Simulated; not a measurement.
# Relaxing PaSi2 in the ThSi2-type structure

The computed numbers are results of PBE, scalar-relativistic (collinear spin) in a plane-wave PAW code at 420 eV, 10×10×10 k-mesh, Gaussian smearing of 0.05 eV. The datasets are the program's generated set soft_2.

The start was a prototype's sites filled with these elements, not a measured cell.

The first cell:

```xyz
6
Lattice="-2.0734 2.0734 7.2092 2.0734 -2.0734 7.2092 2.0734 2.0734 -7.2092" Properties=species:S:1:pos:R:3 pbc="T T T"
Pa    0.0000    0.0000    0.0000
Pa    0.0000    2.0734    3.6046
Si    0.0000    0.0000    6.0053
Si    2.0734    0.0000    2.4007
Si    2.0734    0.0000    4.8085
Si    0.0000    0.0000    8.4131
```

Starting moments (μB, in the order of the atoms): 2.0, 2.0, 0.0, 0.0, 0.0, 0.0.

The first steps of the search for zero pressure:

```csv
run,level,k-mesh,kind,V (Å³/atom),P (GPa),gap on the mesh (eV)
1,PBE,6×6×6,fixed cell,20.66,-10.5,metal
2,PBE,6×6×6,"shape and atoms relaxed, volume fixed",20.66,-10.6,metal
```

Question: At which volume does PBE reach zero pressure?

Answer: 18.66 Å³/atom, about 9.7 % under the start.

The steps that followed:

```csv
run,level,k-mesh,kind,V (Å³/atom),P (GPa),E − E(final) (meV/atom),gap on the mesh (eV)
3,PBE,6×6×6,"shape and atoms relaxed, volume fixed",19.63,-5.9,–,metal
4,PBE,6×6×6,"shape and atoms relaxed, volume fixed",18.66,0.1,–,metal
5,PBE,10×10×10,"shape and atoms relaxed, volume fixed",18.66,0.1,0.0,metal
```

Cell and atoms are those of this level's equilibrium.

The final structure (symmetry read at 0.01 Å). Symmetry: I4_1/amd, No. 141, tetragonal system. The conventional cell has a = 3.958 Å, b = 3.958 Å, c = 14.292 Å, α = 90.00°, β = 90.00°, γ = 90.00°. Pa (site symmetry -4m2) has 12 Si at 3.04 to 3.11 Å as nearest neighbours. Around Si (site symmetry 2mm) lie 3 Si at 2.33 to 2.35 Å. (Shells end 15 % past the nearest neighbour.)

| atom | site | symmetry | x | y | z |
| --- | --- | --- | --- | --- | --- |
| Pa | 4a | -4m2 | 0.0000 | 0.0000 | 0.0000 |
| Si | 8e | 2mm. | 0.0000 | 0.0000 | 0.4178 |

None of 3 magnetic starts ended more than 0.5 meV/atom under the solution without spin polarisation. At the final geometry the gap, band path included, is zero (metallic) and no site carries a moment. The equation of state gives B0 = 132 GPa and B0′ = 4.6. Against the elements' standard states, run alike and uncorrected, the formation energy is -0.54 eV/atom. The runs in the table took roughly 8 core-minutes.

For elements this heavy, spin–orbit coupling would shift levels and gaps; it isn't included here. The run wasn't fully tested for a lower electronic state.
